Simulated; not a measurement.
**Calculated with an electronic-structure code: KSN, settings compared**

The command:

```bash
dft run input.yaml --threads 1 --pin off --max-ram 2560MiB --backend cpu --events-out ev --progress --plain --runs-dir out
```

input.yaml:

```yaml
crystal:
  lattice:
    - [3.935231, 0.0, 0.0]
    - [-1.967616, 3.408014, 0.0]
    - [0.0, 0.0, 8.981365]
  atoms:
    - { symbol: S, position: [0.3333, 0.6667, 0.25] }
    - { symbol: S, position: [0.6666, 0.3333, 0.75] }
    - { symbol: K, position: [0.0, 0.0, 0.0] }
    - { symbol: K, position: [0.0, 0.0, 0.5] }
    - { symbol: "N", position: [0.3333, 0.6667, 0.75] }
    - { symbol: "N", position: [0.6666, 0.3333, 0.25] }
  symmetry: { tolerance: 0.0003 }
kpoints:
  mp_grid: { grid: [5, 5, 2], shift: [0, 0, 0] }
magnetization:
  spin_polarized: false
scf:
  occupations: { method: fermi_dirac }
hamiltonian:
  pseudopotentials: { kind: paw }
  xc: pbe
basis:
  ecutwfc: 420
output:
  forces: true
  stress: true
  eigenvalues: true
relax:
  max_steps: 40
  cell: {}
```

Origin of the cell: a known structure type with other elements, at an estimated volume, so it need not be a known compound.

The smearing width isn't typed, so it takes its default of 0.1 eV.

Output of this run (shortened):

```
SCF iter   1: F=—  HF=-5643.714966 eV  Δρ=1.44e-2  dr2=1.54e-1
SCF iter   2: F=—  HF=-5643.686124 eV  Δρ=6.55e-3  dr2=4.19e-2
SCF iter   3: F=—  HF=-5643.676832 eV  Δρ=1.03e-3  dr2=1.26e-3
SCF iter   4: F=—  HF=-5643.677004 eV  Δρ=2.82e-4  dr2=1.80e-4
SCF iter   5: F=—  HF=-5643.677039 eV  Δρ=9.84e-5  dr2=2.93e-5
SCF iter   6: F=—  HF=-5643.677061 eV  Δρ=4.44e-5  dr2=4.02e-6
SCF iter   7: F=—  HF=-5643.677062 eV  Δρ=1.06e-5  dr2=1.76e-7
SCF iter   8: F=-5643.677062 eV  HF=-5643.677062 eV  Δρ=3.50e-6  dr2=1.03e-8
relax step   1: F+E_penalty+E_count = -5643.677062 eV  Δ(F+E_penalty+E_count) = +0.000e0 eV  max|allowed force component| = 1.246e-15 eV/Å  Δτ_max = 0.0000 Å  P = -4.902 GPa  Ω = 120.452 Å³ […]
relax step   2: F+E_penalty+E_count = -5644.096478 eV  Δ(F+E_penalty+E_count) = -4.194e-1 eV  max|allowed force component| = 1.604e-15 eV/Å  Δτ_max = 0.0000 Å  P = -2.544 GPa  Ω = 113.950 Å³ […]
relax step   3: F+E_penalty+E_count = -5644.152014 eV  Δ(F+E_penalty+E_count) = -5.554e-2 eV  max|allowed force component| = 1.168e-15 eV/Å  Δτ_max = 0.0000 Å  P = +1.339 GPa  Ω = 106.137 Å³ […]
relax step   4: F+E_penalty+E_count = -5644.163655 eV  Δ(F+E_penalty+E_count) = -1.164e-2 eV  max|allowed force component| = 2.517e-15 eV/Å  Δτ_max = 0.0000 Å  P = -0.125 GPa  Ω = 108.690 Å³ […]
relax step   5: F+E_penalty+E_count = -5644.163984 eV  Δ(F+E_penalty+E_count) = -3.284e-4 eV  max|allowed force component| = 2.714e-15 eV/Å  Δτ_max = 0.0000 Å  P = -0.004 GPa  Ω = 108.475 Å³ […]
relax step   6: F+E_penalty+E_count = -5644.162479 eV  Δ(F+E_penalty+E_count) = +1.505e-3 eV  max|allowed force component| = 2.011e-15 eV/Å  Δτ_max = 0.0000 Å  P = -0.050 GPa  Ω = 108.475 Å³  stress off target by 1.01e-1 GPa […]
relax step   7: F+E_penalty+E_count = -5644.162563 eV  Δ(F+E_penalty+E_count) = -8.455e-5 eV  max|allowed force component| = 2.911e-15 eV/Å  Δτ_max = 0.0000 Å  P = +0.001 GPa  Ω = 108.404 Å³ […]
relax step   8: F+E_penalty+E_count = -5644.162496 eV  Δ(F+E_penalty+E_count) = +6.719e-5 eV  max|allowed force component| = 2.442e-15 eV/Å  Δτ_max = 0.0000 Å  P = +0.000 GPa  Ω = 108.404 Å³  stress off target by 5.17e-3 GPa […]
SCF 8 converged in 8 iterations: F = -5644.162496 eV  dr2 = 4.63e-16
basis re-selected at this cell: Δ(F+E_penalty+E_count) = +6.719e-5 eV, ΔP = -0.001 GPa vs the last step (what re-selecting the basis moved, of the pressure what is left beyond the Pulay corre […]
SCF converged after 8 iterations
Free energy (F): -5644.162496 eV
Harris-Foulkes:  -5644.162496 eV  (|F-HF|=9.09e-13)
Internal energy: -5644.045581 eV  (E = F + TS)
E sigma→0 (E₀):  -5644.104038 eV
Entropy (-TS):   -0.116915 eV (-19.486 meV/atom)
Fermi energy:    7.435918 eV
--- Per-component energies (eV) ---
  E_band       = -169.331363
  E_kinetic    = 967.626446
  E_local      = -1552.165623  (includes V_loc(G=0)·N_el)
  E_nonlocal   = 177.568324
  E_hartree    = 497.030332
  E_xc         = -582.208870
  E_vxc        = -654.018664  (∫ρ·V_xc dr)
  E_paw        = -3015.516015  (= ΣΔE_a)
  E_vpaw       = -102.402671  (= ΣTr[D̂ρ^β])
  E_aug_tail   = 0.000161  (compensation charges beyond the density's cutoff)
  E_ewald      = -2136.380336
  E_smearing   = -0.116915  (= −TS)
  Σ components = -5644.162496   (vs F -5644.162496, Δ=0.00e0)
--- Forces (eV/Å), atoms counted from 1 ---
  atom   1  S      0.000000    -0.000000     0.000000
  atom   2  S      0.000000     0.000000    -0.000000
  atom   3  K      0.000000     0.000000     0.000000
  atom   4  K     -0.000000     0.000000     0.000000
  atom   5  N      0.000000    -0.000000     0.000000
  atom   6  N     -0.000000     0.000000    -0.000000
  max |Σ_I F_I| component: 4.44e-16 eV/Å
--- Stress (GPa, compression-positive) ---
       -0.002451       0.000000      -0.000000
        0.000000      -0.002451      -0.000000
       -0.000000      -0.000000       0.005174
  P = ⅓ Tr σ = 0.0001 GPa (0.001 kbar)
--- Relaxed structure (6 steps of the walk, 6 accepted, 2 SCFs on fresh bases) ---
  F+E_penalty+E_count = -5644.162496 eV   max|allowed force component| = 2.442e-15 eV/Å   (the final SCF, on the basis selected at the relaxed cell)
  cell:  # Å, volume = 108.4045 Å³
    - [3.664524, 2.688e-7, 0.0]
    - [-1.832262, 3.173571, 0.0]
    - [0.0, 0.0, 9.321404]
  atoms:
    - { symbol: S, position: [0.333333, 0.666667, 0.25] }
    - { symbol: S, position: [0.666667, 0.333333, 0.75] }
    - { symbol: K, position: [-1.849e-17, 0.0, 0.0] }
    - { symbol: K, position: [-1.849e-17, 0.0, 0.5] }
    - { symbol: N, position: [0.333333, 0.666667, 0.75] }
    - { symbol: N, position: [0.666667, 0.333333, 0.25] }
```

The same input was run again with these changes:

1. `hamiltonian.xc` pbe → revpbe
2. `kpoints.mp_grid.grid` [5, 5, 2] → [4, 4, 2]; typed moments: none
3. `scf.initial_density.chi_scale` default → 0.1; `basis.ecutwfc` 420 → "51.4 Ry"
4. `basis.ecutwfc` 420 → "50 eV"; `scf.max_iter` default → 75

| run | end | SCF iterations | volume (Å³/atom) | max force component (eV/Å) | moment (μB) | ΔE(σ→0) (meV/atom) |
| --- | --- | --- | --- | --- | --- | --- |
| base | converged | 54 | 18.07 | 0.000 | – | 0 |
| 1 | converged | 42 | 18.85 | 0.000 | – | – |
| 2 | converged | 52 | 18.17 | 0.000 | – | 12.76 |
| 3 | converged | 40 | 18.07 | 0.000 | – | -1.69 |
| 4 | relaxation steps ran out | 303 | – | – | – | – |

Energies are compared only where functional, datasets, charge and starting cell are the same.

Not properties of the system: run 2 (too coarse or loose: `kpoints.mp_grid.grid` = [4, 4, 2]).

Caveats of the base run: no spin, though holes on the anions or broken bonds may carry moments; the k mesh is coarse if the cell is a metal; the relaxation held the start's symmetry, so the end may be a saddle point.


The base run took 14 s of wall time on 1 CPU thread(s) of a shared host, from the program's own first density.
